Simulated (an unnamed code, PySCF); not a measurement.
A molecule has these computed properties:

```
Property                                                                                                                                                                                                                         Value
--------------------------------------------------------------------------------------------------------------------------------------------------------------------------------------------------------------------------  ----------
highest occupied level (B3LYP/def2-TZVPD, PySCF; gas phase, geometry B3LYP-D3(BJ)/def2-TZVP)                                                                                                                                 -16.05 eV
vertical electron affinity (to the doublet; negative means unbound) (RI-MP2/CBS(def2-TZVPPD,def2-QZVPPD)+[CCSD(T)-MP2]/def2-TZVPPD, the unnamed code; geometry B3LYP-D3(BJ)/def2-TZVP (unnamed code). Frozen core, no spin-orbit coupling)     6.16 eV
highest occupied level (M06-2X/def2-TZVPD, PySCF; gas phase, geometry PBE-D3(BJ)/def2-TZVP)                                                                                                                                  -18.34 eV
orbital gap (M06-2X/def2-TZVPD, PySCF; gas phase, geometry PBE-D3(BJ)/def2-TZVP)                                                                                                                                              10.55 eV
mean static polarisability (PBE0/def2-TZVPD, PySCF; gas phase, geometry PBE-D3(BJ)/def2-TZVP)                                                                                                                               21.9 bohr³
highest occupied level (PBE0/def2-TZVPD, PySCF; gas phase, geometry PBE-D3(BJ)/def2-TZVP)                                                                                                                                    -16.33 eV
orbital gap (PBE0/def2-TZVPD, PySCF; gas phase, geometry PBE-D3(BJ)/def2-TZVP)                                                                                                                                                 8.21 eV
mean static polarisability (B3LYP/def2-TZVPD, PySCF; gas phase, geometry B3LYP-D3(BJ)/def2-TZVP)                                                                                                                            22.3 bohr³
highest occupied level (PBE/def2-TZVPD, PySCF; gas phase, geometry B3LYP-D3(BJ)/def2-TZVP)                                                                                                                                   -14.47 eV
```

### Question
Identify it.
(A) Cl3Y (SMILES [Cl][Y]([Cl])[Cl])
(B) F2Y+ (SMILES [F][Y+][F])
(C) FIn (SMILES [F][In])
(D) BeF2 (SMILES [F][Be][F])

### Answer
B, F2Y+ (SMILES [F][Y+][F]). The others differ: FIn (SMILES [F][In]) has highest occupied level -7.61 eV (PBE0/def2-TZVPD, PySCF; gas phase, geometry B3LYP-D3(BJ)/def2-TZVP) and mean static polarisability 41.2 bohr³ (PBE0/def2-TZVPD, PySCF; gas phase, geometry B3LYP-D3(BJ)/def2-TZVP); Cl3Y (SMILES [Cl][Y]([Cl])[Cl]) has highest occupied level -10.44 eV (M06-2X/def2-TZVPD, PySCF; gas phase, geometry B3LYP-D3(BJ)/def2-SVP) and orbital gap 7.97 eV (M06-2X/def2-TZVPD, PySCF; gas phase, geometry B3LYP-D3(BJ)/def2-SVP); BeF2 (SMILES [F][Be][F]) has mean static polarisability 13.7 bohr³ (PBE0/def2-TZVPD, PySCF; gas phase, geometry PBE0-D3(BJ)/def2-TZVP) and highest occupied level -9.77 eV (PBE/def2-TZVPD, PySCF; gas phase, geometry r2SCAN-D4/def2-TZVP).

The unnamed code is a quantum-chemistry and plane-wave program.
